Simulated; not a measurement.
Monolayer Ta2CF2 (M2XT2 MXene (hcp sites)-type, P-3m1 in the vacuum cell, 5 atoms) under equal strain ε along x and y, atoms relaxed, the unnamed program at the r²SCAN+D4 level (PAW). Strained cells keep size and symmetry, so buckling is not allowed; words on stability below refer to the unstrained layer.

```tsv
ε (%)	tension xx (N/m)
-4	-20.45
-2	-9.43
0	0.00
2	?
4	14.39
```

Task: Fit the shown tensions and predict the withheld one.

Result: A parabola gives σ = 0.02 + 435.4ε + (-1902)ε² N/m, whose slope estimates C11 + C12. At ε = 0.02 that is 7.97 N/m. The run itself gave 7.86 N/m.

The layer was typed in or built on a layer type; whether it exists free-standing was not checked. The r²SCAN+D4 relaxation kept the symmetry of its start; its stability against distortions is not shown here. The run is not spin-polarised. Scalar-relativistic: spin–orbit coupling is off unless named, which matters more the heavier the elements.

Potentials: the later of the program's two PAW sets.
